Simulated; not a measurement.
**Ge: stiffness from a series of strains**

```yaml
crystal:
  lattice:
    - [0.00000, 2.82877, 2.82877]
    - [2.82877, 0.00000, 2.82877]
    - [2.82877, 2.82877, 0.00000]
  atoms:
    - { symbol: Ge, position: [0.50000, 0.50000, 0.50000] }
    - { symbol: Ge, position: [0.75000, 0.75000, 0.75000] }
```

Atom numbers follow the list: Ge1, Ge2.

The structure is an experimental refinement, used without relaxation.

Computed with DFT, PBEsol, all-electron LAPW, scalar-relativistic.

The runs use a Γ-centred 11×11×11 k mesh, Fermi–Dirac smearing of 0.05 eV, basis error target 0.5 meV/atom, no spin polarisation.

The strain is applied along the Cartesian axes of the cell as listed (γ is the engineering shear, twice εxy = εyz = εzx). Fractional coordinates are held (clamped ions).

σ is the change of stress from the unstrained cell, whose pressure is 0.66 GPa (positive in compression); in σ tension is positive, so slopes are stress–strain coefficients at that pressure. In a metal the k mesh adds noise.

Only quantities that a quadratic follows smoothly over the whole series are listed; rougher ones are left out.

```tsv
γ	σxy (GPa)
-0.0200	-1.72
0.0000	0.00
0.0100	0.81
0.0200	1.59
```

(1) Fit the series and read off the stiffness at zero strain.

(2) One run, at γ = -0.0100, is withheld. Predict its row.

Results:

(1) Least-squares fits y = p0 + p1 x + p2 x² to the rows give σxy (GPa): p1 = 82.7, p2 = -160. So C44 (clamped ions) = 83 GPa.

(2) The fits give -0.84; the run gave -0.84.

Timing: 5 timed runs behind this (inputs of 2 atoms) took 19 to 67 s of wall time each (median 54 s), on one thread of Arm Neoverse V1 or Intel Xeon Platinum 8488C (Sapphire Rapids). Launch command: `dft run input.yaml --threads 1 --pin off --max-ram 3072MiB --backend cpu --events-out ev --progress --plain --runs-dir out`. The hosts were shared, so the times are rough. The program was a development build.
